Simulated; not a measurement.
Input file:

```yaml
crystal:
  lattice:
    - [3.3269526687, 0.0, 0.0]
    - [-1.6634763343, 2.8812255282, 0.0]
    - [0.0, 0.0, 5.2047707487]
  atoms:
    - { symbol: Ta, position: [0.66666667, 0.33333333, 0.745289] }
    - { symbol: Ta, position: [0.33333333, 0.66666667, 0.254711] }
    - { symbol: Sb, position: [0.0, 0.0, 0.0] }
basis:
  ecutwfc: 420
kpoints:
  mp_grid: { grid: [15, 15, 8] }
hamiltonian:
  xc: pbe
scf:
  occupations: { method: gaussian, width: 0.1 }
output:
  forces: true
  stress: true
  eigenvalues: true
```

Launched with
```bash
dft run input.yaml --threads 1 --pin off --max-ram 1331MiB --backend cpu --events-out ev --progress --plain --runs-dir out
```

These are results of DFT PBE, scalar-relativistic, plane waves, PAW, not measurements.

From the run's log, abridged:

```
Pseudopotentials: kind: paw
Pseudopotential: Ta, paw, valence charge 13, recommended cutoff 420 eV (normal)
Pseudopotential: Sb, paw, valence charge 15, recommended cutoff 420 eV (normal)
Functional definition: PBE
Crystal: 3 atoms, lattice volume = 49.891 Å³
Basis set: ecut = 420 eV, 977 PW (Γ), exchange–correlation on 48×48×72 points (8 copies of the dense FFT grid, shifted against one another)
Bands: 25, of which v1, the nominal top of the filled ones, is band 21 counted from 1 (20 counted from 0)
Symmetry: 12 space group operations
Space group: P-3m1 (ITA 164), of the structure as read, at distance tolerance 3.7e-5 Å
k-points: 192 of 1800
Initial density: superposition of atomic densities (neutral atoms: chi_scale 0, normalization atom), corrected by the library's trained network
Initial wavefunctions: pseudopotential atomic-orbital guess
Functional: x = pbe(κ = 0.804, μ = 0.21951497), c = pbe(β = 0.06672455)
SCF iter   1: F=—  HF=-26340.022840 eV  |F-HF|=—  |Δ(HF+E_count)|=         —  Δρ=6.75e-3  dr2=3.88e-2  ethr=1.77e-3  ⟨swp⟩=5.8  Hψ=22680  notcnv=0
SCF iter   2: F=—  HF=-26340.019710 eV  |F-HF|=—  |Δ(HF+E_count)|=   3.13e-3  Δρ=4.17e-3  dr2=1.75e-2  ethr=9.45e-5  ⟨swp⟩=1.1  Hψ=6350  notcnv=0
SCF iter   3: F=—  HF=-26340.017030 eV  |F-HF|=—  |Δ(HF+E_count)|=   2.68e-3  Δρ=5.21e-4  dr2=3.23e-4  ethr=4.26e-5  ⟨swp⟩=2.0  Hψ=6116  notcnv=0
SCF iter   4: F=—  HF=-26340.016968 eV  |F-HF|=—  |Δ(HF+E_count)|=   6.19e-5  Δρ=2.61e-4  dr2=4.00e-5  ethr=7.87e-7  ⟨swp⟩=2.0  Hψ=6208  notcnv=0
SCF iter   5: F=—  HF=-26340.016964 eV  |F-HF|=—  |Δ(HF+E_count)|=   4.42e-6  Δρ=5.19e-5  dr2=1.92e-6  ethr=9.75e-8  ⟨swp⟩=2.0  Hψ=5817  notcnv=0
SCF iter   6: F=-26340.016963 eV  HF=-26340.016963 eV  |F-HF|=2.58e-8  |Δ(HF+E_count)|=   4.10e-7  Δρ=1.13e-5  dr2=7.06e-8  ethr=2.44e-10  ⟨swp⟩=6.4  Hψ=23978  notcnv=0
SCF 1 converged in 6 iterations: F = -26340.016963 eV  dr2 = 7.06e-8
SCF converged after 6 iterations
Free energy (F): -26340.016963 eV
Harris-Foulkes:  -26340.016963 eV  (|F-HF|=2.58e-8)
Internal energy: -26340.009595 eV  (E = F + TS)
E sigma→0 (E₀):  -26340.013279 eV
Entropy (-TS):   -0.007369 eV (-2.456 meV/atom)
Fermi energy:    20.866117 eV
--- Per-component energies (eV) ---
  E_band       = -203.826602
  E_kinetic    = 976.257942
  E_local      = -2719.209407  (includes V_loc(G=0)·N_el)
  E_nonlocal   = 403.993532
  E_hartree    = 1193.598889
  E_xc         = -587.000919
  E_vxc        = -519.910047  (∫ρ·V_xc dr)
  E_paw        = -21377.091013  (= ΣΔE_a)
  E_vpaw       = -732.163025  (= ΣTr[D̂ρ^β])
  E_aug_tail   = 0.000310  (compensation charges beyond the density's cutoff)
  E_ewald      = -4230.558929
  E_smearing   = -0.007369  (= −TS)
--- Forces (eV/Å), atoms counted from 1 ---
  atom   1  Ta     0.00000000     0.00000000   -12.11127422
  atom   2  Ta     0.00000000     0.00000000    12.11127422
  atom   3  Sb     0.00000000     0.00000000     0.00000000
--- Stress (GPa, compression-positive) ---
      106.591308       0.000000       0.000000
        0.000000     106.591308       0.000000
        0.000000       0.000000      87.526803
  P = ⅓ Tr σ = 100.2365 GPa (1002.365 kbar)
--- Band table (eV; the first three rows and the last of 192) ---
  k-point 0: bands = ["-47.0779", "-47.0402", "-14.2283", "-14.0050", "-14.0050", "-13.6636", "-13.6636", "-13.5979", "-9.1302", "-9.1302", "-9.0569", "-9.0263", "-9.0263", "6.8761", "13.3487", "17.2607", "17.2607", "18.2191", "20.1156", "20.2457", "20.2457", "20.8743", "20.8743", "22.2089", "22.2089"]
  k-point 1: bands = ["-47.0765", "-47.0416", "-14.2077", "-14.0007", "-14.0007", "-13.6685", "-13.6685", "-13.6212", "-9.1302", "-9.1302", "-9.0566", "-9.0254", "-9.0254", "6.9286", "13.2457", "17.2195", "17.2195", "18.2081", "20.0151", "20.1243", "20.1243", "21.0188", "21.0188", "22.3565", "22.3565"]
  k-point 2: bands = ["-47.0725", "-47.0456", "-14.1496", "-13.9898", "-13.9898", "-13.6856", "-13.6811", "-13.6811", "-9.1302", "-9.1302", "-9.0557", "-9.0233", "-9.0233", "7.0614", "12.9884", "17.1275", "17.1275", "18.2467", "19.7383", "19.8812", "19.8812", "21.4107", "21.4107", "22.6167", "22.6167"]
  k-point 191: bands = ["-47.0423", "-47.0423", "-14.0755", "-14.0755", "-14.0195", "-13.9295", "-13.9181", "-13.9181", "-9.0803", "-9.0803", "-9.0359", "-8.9880", "-8.9880", "9.8200", "14.0969", "14.0969", "16.3979", "18.9844", "18.9844", "19.2406", "20.6203", "22.2284", "22.2284", "24.8775", "24.8775"]
```

The calculation finished and met its thresholds.

Spin–orbit coupling is left out, which can shift energies with elements as heavy as these.

The PBE single point behind this (3 atoms in its input) took 22 s on one thread (processor not recorded). The program was a development build.
